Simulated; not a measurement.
AgI (rock salt, Fm-3m), DFT-PBEsol with PAW potentials: ε∞ = 8.28, cell volume 53.61 Å³. Infrared-active transverse modes:

| ω_TO (cm⁻¹) | oscillator strength S_xx (e²/amu) |
|---|---|
| 67.0 | 0.04688 |

Compute the static dielectric constant.

Each mode adds (4.921e7/V) S/ω²: 9.60. So ε0 = 17.9.

What LO frequency does the Lyddane–Sachs–Teller relation give?

ω_LO = ω_TO √(ε0/ε∞) = 98 cm⁻¹.

This is a known high-pressure phase of the composition, computed here at zero pressure and temperature. The PBEsol relaxation kept the symmetry of its start; phonons on a q-mesh show weakly imaginary modes. No spin polarisation was allowed. Spin–orbit coupling is left out wherever it is not named.

Potentials: the earlier of the program's two PAW sets. The files were generated under PBE; for other functionals the program regenerates the frozen cores, and for LDA and PBEsol the local potential too.
